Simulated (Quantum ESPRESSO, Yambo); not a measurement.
# Quasiparticle gap of CsCdBr3

```
CsCdBr3
1.0
    5.53007     0.00000     0.00000
    0.00000     5.53007     0.00000
    0.00000     0.00000     5.53007
Br Cd Cs
3 1 1
Direct
  0.00000   0.50000   0.50000
  0.50000   0.00000   0.50000
  0.50000   0.50000   0.00000
  0.50000   0.50000   0.50000
  0.00000   0.00000   0.00000
```

The geometry is that of Materials Project entry mp-570231, symmetrised and not relaxed again.

Starting point: norm-conserving PBEsol (Quantum ESPRESSO, 102 Ry, no spin-orbit coupling). G0W0 in Yambo: 2×2×2 Γ-centred k mesh, bands 5 to 307 and a 8 Ry block in the screening, 307 bands in G with the Bruneval-Gonze terminator, plasmon pole fitted at 27.2 eV.

```json
{
 "PBEsol gap along the band path": "0.68 eV",
 "PBEsol gap between the mesh's edge points (R → Γ)": "0.68 eV",
 "G0W0 gap between the same points": "2.29 eV",
 "PBEsol smallest direct gap on the mesh (at Γ)": "1.04 eV",
 "G0W0 direct gap at that point": "2.61 eV",
 "smallest G0W0 gap among all computed states (the edges move to other k points)": "2.00 eV"
}
```

| k point | band | E PBEsol (eV) | E QP (eV) | shift (eV) | Z |
|---|---|---|---|---|---|
| Γ | VB | -0.37 | -1.41 | -1.04 | 0.79 |
| Γ | CB | 0.68 | 1.21 | 0.53 | 0.81 |
| X | VB | -0.59 | -1.66 | -1.07 | 0.79 |
| X | CB | 3.59 | 4.08 | 0.49 | 0.80 |
| M | VB | -0.01 | -0.79 | -0.78 | 0.79 |
| M | CB | 5.28 | 5.96 | 0.68 | 0.79 |
| R | VB | 0.00 | -1.09 | -1.09 | 0.79 |
| R | CB | 5.04 | 5.46 | 0.42 | 0.82 |

Energies count from the PBEsol valence-band maximum.

Nearest settings tried, and what they do to the gap: 108 bands in G: -7 meV; 137 bands in W: +114 meV; 7 Ry block (389 vectors against 485): -22 meV. Not varied: mesh. So the settings aren't converged at that level. The k mesh is coarse.

Spin-orbit splittings are left out. The cell is held in this high symmetry; tilts and polar distortions were not searched.
